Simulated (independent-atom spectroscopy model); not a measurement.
## Ba₂ZnAg₂Se₂O₂: ion backscattering

Material: Ba₂ZnAg₂Se₂O₂, density 6.489 g/cm³ (from a DFT-relaxed cell). Simulated ion backscattering from a thin film (Rutherford cross sections with L'Ecuyer screening, mean atomic weights, no energy loss or resonances); ideal resolution, and atoms about as light as the ion give no peak.

Input settings:

```yaml
task: "rbs"
elements: ["Ba", "Zn", "Ag", "Se", "O"]
counts: [2, 1, 2, 2, 2]
density: 6.489   # g/cm^3
ion: "He"
ion_energy: 1.5   # MeV
scattering_angle: 170   # deg
```

Conditions: 1.5 MeV ⁴He ions, scattering angle 170°.

| energy (keV) | assignment | relative intensity | kinematic factor | cross section (b/sr) |
| --- | --- | --- | --- | --- |
| 544 | O | 1.8 | 0.3625 | 0.132 |
| 1176 | Zn | 14.4 | 0.7840 | 2.08 |
| 1226 | Se | 37.0 | 0.8176 | 2.67 |
| 1294 | Ag | 70.6 | 0.8630 | 5.09 |
| 1336 | Ba | 100.0 | 0.8907 | 7.22 |
